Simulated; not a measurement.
W2N: one structure

```
CELL_PARAMETERS angstrom
      2.95739     0.00000     0.00000
      0.00000     2.95739     0.00000
      0.00000     0.00000     4.15038
ATOMIC_POSITIONS crystal
  W  0.00000 0.00000 0.00000
  W  0.50000 0.50000 0.50000
  N  0.50000 0.50000 0.00000
```

Give the reciprocal lattice vectors (with 2π) and the volume of the Brillouin zone.

rows in 1/Å:
```
2.1246  0.0000  0.0000
0.0000  2.1246  0.0000
0.0000  0.0000  1.5139
```

Zone volume 6.833 Å⁻³.

How many irreducible k-points remain of a Γ-centred 15×15×11 mesh, with time reversal?

216 of 2475.

The structure was relaxed: PBEsol, not spin-polarised, no dispersion term. These elements were put into this structure type; it need not be a real phase. (spglib and pymatgen; tolerance 0.01 Å.)
